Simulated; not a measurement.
## Alloying CoPtO$_{2}$ with Pd

All numbers below come from DFT PBEsol, scalar-relativistic, plane waves, PAW. (420 eV cutoff, 10×10×6 k-mesh, Gaussian smearing of 0.10 eV, no spin polarisation)

Starting point, cell and atoms relaxed:

```
CELL_PARAMETERS angstrom
0.00000 4.86682 0.00001
4.21478 2.43341 0.00001
0.00000 1.62226 -5.90012
ATOMIC_POSITIONS crystal
Co 0.50000 0.00000 0.50000
Co 0.83333 0.33333 0.50000
Co 0.16667 0.66667 0.50000
Pt 0.00000 0.00000 0.00000
Pt 0.33333 0.33333 0.00000
Pt 0.66667 0.66667 0.00000
O 0.88777 0.00000 0.33670
O 0.22110 0.33333 0.33670
O 0.55443 0.66667 0.33670
O 0.11223 0.00000 0.66330
O 0.44557 0.33333 0.66330
O 0.77890 0.66667 0.66330
```

Pd takes some of the 3 Pt sites (atoms counted from 1 in the order above); cell and atoms are relaxed within the symmetry of each ordered start. The mixing energy is per mixed site over the two end members in this structure and cell, which needn't be the stable phases, so a gain doesn't show that the mixture is stable. These are small ordered cells, not random alloys.

A cell with an odd number of electrons and no spin polarisation is a metal by construction and may be lower with spin. Spin–orbit coupling is left out, which can shift energies with elements as heavy as these.

(1) Give the relaxed cell with Pd on sites 4 6.

Results:

(1)
```
CELL_PARAMETERS angstrom
0.00000 4.87261 -0.00002
4.21966 2.43630 -0.00001
0.00000 1.62423 -5.88503
ATOMIC_POSITIONS crystal
Co 0.50028 0.99944 0.50000
Co 0.83333 0.33333 0.50000
Co 0.16639 0.66723 0.50000
Pd 0.99994 0.00013 0.00000
Pt 0.33333 0.33333 0.00000
Pd 0.66673 0.66654 0.00000
O 0.88706 0.00022 0.33818
O 0.22163 0.33333 0.33575
O 0.55395 0.66644 0.33818
O 0.11272 0.00022 0.66182
O 0.44503 0.33333 0.66425
O 0.77961 0.66644 0.66182
```
Mixing energy 9.3 meV/site, space group C2/m (12).

Cost: 4 runs of about 22 core-minutes in all, on Arm Neoverse V2 (shared hosts).